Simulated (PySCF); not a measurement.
# Data sheet of H2Pb (SMILES [PbH2])

| quantity | value | level | conditions |
|---|---|---|---|
| dipole moment | 1.55 D | HF/def2-TZVPD, PySCF | [1] |
| dipole moment | 1.54 D | PBE/def2-TZVPD, PySCF | [1] |
| highest occupied level | -8.88 eV | HF/def2-TZVPD, PySCF | [1] |
| highest occupied level | -5.77 eV | PBE/def2-TZVPD, PySCF | [1] |
| mean static polarisability | 51.4 bohr³ | HF/def2-TZVPD, PySCF | [1] |
| mean static polarisability | 52.8 bohr³ | PBE/def2-TZVPD, PySCF | [1] |
| orbital gap | 8.69 eV | HF/def2-TZVPD, PySCF | [1] |
| orbital gap | 2.13 eV | PBE/def2-TZVPD, PySCF | [1] |

[1] gas phase, geometry B3LYP-D3(BJ)/def2-TZVPD.

Each value carries the errors of the level beside it; levels differ from row to row.
